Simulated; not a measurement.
A starting guess for PtS$_{2}$:

```yaml
crystal:
  lattice:
    - [3.43474, 0.00000, 0.00000]
    - [-1.71737, 2.97457, 0.00000]
    - [0.00000, 0.00000, 5.54095]
  atoms:
    - { symbol: Pt, position: [0.00000, 0.00000, 0.00000] }
    - { symbol: S, position: [0.33333, 0.66667, 0.25200] }
    - { symbol: S, position: [0.66667, 0.33333, 0.74800] }
```

Question: What pressure and largest force component does DFT-PBE with PAW potentials find here?

Answer: 0.6 GPa and 1.19 eV/Å.

Question: Cell and atoms are relaxed under the start's symmetry. What changes?

Answer: The volume grows by 26.1 % and the energy changes by -99 meV/atom; space group P-3m1. Structure at the end of this first relaxation, on a coarse k-mesh:
```yaml
crystal:
  lattice:
    - [3.57687, 0.00000, 0.00000]
    - [-1.78843, 3.09766, 0.00000]
    - [0.00000, 0.00000, 6.44263]
  atoms:
    - { symbol: Pt, position: [0.00000, 0.00000, 0.00000] }
    - { symbol: S, position: [0.33333, 0.66667, 0.19051] }
    - { symbol: S, position: [0.66667, 0.33333, 0.80949] }
```

Symmetry was held in the PBE relaxation. The run is not spin-polarised. A crystal of weakly bound layers computed without a dispersion correction: the cell and the soft elastic constants depend strongly on that. Scalar-relativistic: spin–orbit coupling is off unless named, which matters more the heavier the elements.

Potentials: the later of the program's two PAW sets.
